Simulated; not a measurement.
Given:

ZnO:
```xyz
2
Lattice="0.0000 2.1338 2.1338 2.1338 0.0000 2.1338 2.1338 2.1338 0.0000" Properties=species:S:1:pos:R:3 pbc="T T T"
O      0.0000     0.0000     0.0000
Zn     2.1338     2.1338     2.1338
```

This is the r²SCAN-relaxed structure.

Task: All from r²SCAN in a plane-wave PAW code, unless another level is named. Predict the Bader charges.

Result: O -1.34, Zn +1.34 e.

Task: Give the Born charges (a third of the trace).

Result: O -2.40, Zn +2.40 e.

Task: What about the electronic dielectric constant ε∞ (DFPT)?

Result: 4.77.

Space group Fm-3m (rock salt). This is a known high-pressure phase of the composition, computed here at zero pressure and temperature. The cell was relaxed with r²SCAN under the symmetry of its start; of distortions, only those at the zone centre were tested. The volume moved by 16 % from the start of the relaxation.

Potentials: the later of the program's two PAW sets.
